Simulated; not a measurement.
# IrSc: how much do the potentials matter?

IrSc in the CsCl structure, in a typed cell, not relaxed.

```
Ir Sc
1.0
     3.23000    0.00000    0.00000
     0.00000    3.23000    0.00000
     0.00000    0.00000    3.23000
Ir Sc
1 1
Direct
  0.00000 0.00000 0.00000
  0.50000 0.50000 0.50000
```

Computed with an electronic-structure code (plane-wave DFT, scalar-relativistic): PBE; k mesh 6×6×6; Fermi–Dirac smearing of 0.1 eV; no spin. Phonons (finite displacements in cells commensurate with each q) are harmonic and in cm⁻¹; i marks an unstable mode. Zone-centre lists hold the optical modes without the non-analytic term.

Caveats: coarse k mesh.

The reference is the run on all-electron PAW datasets (no frozen core) at 280 eV and 16.85 Å³ an atom: top Γ mode (cm⁻¹) 205; lowest mode at q = [0.5, 0.5, 0.5] (cm⁻¹) 118; top mode at q = [0.5, 0.5, 0.5] (cm⁻¹) 275.

The same calculation was made on the program generated PAW, the program hand-made PAW, JTH PAW, PseudoDojo norm-conserving, norm-conserving. How far do the results move?


| potentials | cutoff (eV) | top Γ mode (cm⁻¹) | lowest mode at q = [0.5, 0.5, 0.5] (cm⁻¹) | top mode at q = [0.5, 0.5, 0.5] (cm⁻¹) |
| --- | --- | --- | --- | --- |
| unnamed code generated PAW | 420 | 205 | 118 | 275 |
| unnamed code hand-made PAW | 620 | 205 | 118 | 275 |
| JTH PAW | 1350 | 206 | 119 | 276 |
| PseudoDojo norm-conserving | 1061 | 205 | 118 | 275 |
| norm-conserving | 1061 | 206 | 118 | 275 |

The largest move among the frequencies in the table is 0.8 cm⁻¹, in the top Γ mode on JTH PAW.
